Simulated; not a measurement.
A starting guess for Hf3N4:

```xyz
14
Lattice="-3.3500 3.3500 3.3500 3.3500 -3.3500 3.3500 3.3500 3.3500 -3.3500" Properties=species:S:1:pos:R:3 pbc="T T T"
Hf     2.5125     0.0000     1.6750
Hf     0.8375     0.0000     5.0250
Hf     1.6750     2.5125     0.0000
Hf     5.0250     0.8375     0.0000
Hf     0.0000     1.6750     2.5125
Hf     0.0000     5.0250     0.8375
N      0.5561     0.5561     0.5561
N     -0.5561     2.7939     0.5561
N      2.7939     0.5561    -0.5561
N      0.5561    -0.5561     2.7939
N      2.2311     2.2311     2.2311
N      1.1189     4.4689    -1.1189
N     -1.1189     1.1189     4.4689
N      4.4689    -1.1189     1.1189
```

What pressure and largest force component does PBEsol in a plane-wave PAW code find here?

-9.4 GPa and 0.64 eV/Å.

Cell and atoms are relaxed under the start's symmetry. What changes?

The volume shrinks by 2.2 % and the energy changes by -55 meV/atom; space group I-43d. Structure at the end of this first relaxation, on a coarse k-mesh:
```xyz
14
Lattice="-3.3255 3.3255 3.3255 3.3255 -3.3255 3.3255 3.3255 3.3255 -3.3255" Properties=species:S:1:pos:R:3 pbc="T T T"
Hf     2.4941     0.0000     1.6627
Hf     0.8314     0.0000     4.9882
Hf     1.6627     2.4941     0.0000
Hf     4.9882     0.8314     0.0000
Hf     0.0000     1.6627     2.4941
Hf     0.0000     4.9882     0.8314
N      0.4642     0.4642     0.4642
N     -0.4642     2.8613     0.4642
N      2.8613     0.4642    -0.4642
N      0.4642    -0.4642     2.8613
N      2.1269     2.1269     2.1269
N      1.1986     4.5240    -1.1986
N     -1.1986     1.1986     4.5240
N      4.5240    -1.1986     1.1986
```

The PBEsol relaxation kept the symmetry of its start. No spin polarisation was allowed. Spin–orbit coupling is left out wherever it is not named.

Potentials: the later of the program's two PAW sets.
